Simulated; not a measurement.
# Data sheet: TlI (DFT)

TlI:
```cif
data_ITl
_chemical_formula_sum 'Tl1 I1'
_space_group_name_H-M_alt 'Pm-3m'
_space_group_IT_number 221
_space_group_name_Hall '-P 4 2 3'
_cell_length_a 4.06288
_cell_length_b 4.06288
_cell_length_c 4.06288
_cell_angle_alpha 90.000
_cell_angle_beta 90.000
_cell_angle_gamma 90.000
loop_
_atom_site_label
_atom_site_type_symbol
_atom_site_symmetry_multiplicity
_atom_site_Wyckoff_symbol
_atom_site_fract_x
_atom_site_fract_y
_atom_site_fract_z
_atom_site_occupancy
Tl1 Tl 1 a 0.00000 0.00000 0.00000 1
I1 I 1 b 0.50000 0.50000 0.50000 1
```

Space group Pm-3m (No. 221), CsCl type; conventional cell a = b = c = 4.0629 Å, α = β = γ = 90.00°.

Method: the unnamed program at the LDA level (PAW). The cell and atoms are relaxed at this level. Other levels are named where they apply.

Cell and energy:

```json
{
 "volume_per_atom": "33.53 Å³",
 "density": "8.20 g/cm³",
 "Formation energy from the elements (no fitted shifts)": "-0.54 eV/atom"
}
```

Electronic structure:

```json
{
  "band_gap": "1.09 eV (indirect)",
  "valence_band_maximum": "on the Γ–R line, 35 % of the way from Γ",
  "conduction_band_minimum": "at R",
  "smallest_direct_gap_on_the_standard_path": "1.60 eV",
  "hole_effective_mass": "0.20, 1.3, 1.3 mₑ (principal values)"
}
```

Mechanics:

```json
{
  "Bulk modulus (Birch–Murnaghan fit)": "28.2 GPa",
  "Pressure derivative B′": "5.1",
  "Elastic constants (relaxed ions, GPa)": "C11 = 46.1, C12 = 19.2, C44 = 10.9",
  "mechanical_stability": "stable (all eigenvalues of C positive)",
  "hill_bulk_and_shear_moduli": "28.2 and 11.8 GPa",
  "Young's modulus": "31.2 GPa",
  "Poisson's ratio": "0.32",
  "debye_temperature_from_the_elastic_constants": "124 K"
}
```

Dielectric response:

```json
{
  "Electronic dielectric constant ε∞ (DFPT)": "8.30",
  "Static dielectric constant ε0 (ions relaxed, cell fixed)": "45.2",
  "Born charges (a third of the trace)": "Tl +2.36, I -2.36 e"
}
```

Phonons:

```json
{
 "Highest zone-centre frequency (without LO–TO term)": "38 cm^-1",
 "zone_centre_stability": "no imaginary mode at Γ",
 "dynamical_stability_on_the_path": "stable (no imaginary branch)",
 "zero_point_energy": "8.6 meV/atom",
 "Vibrational entropy at 300 K": "64.7 J/(K·mol of atoms)"
}
```

The workflow started from a Materials Project entry (that database holds measured and hypothetical structures alike); the Crystallography Open Database files this formula in space group No. 221, but the cells were not matched. Its standing as an ambient phase is unchecked. The LDA relaxation kept the symmetry of its start. The references are the lowest solids computed at this level, not always the standard phases. Spin–orbit coupling is left out wherever it is not named.

Potentials: the later of the program's two PAW sets.
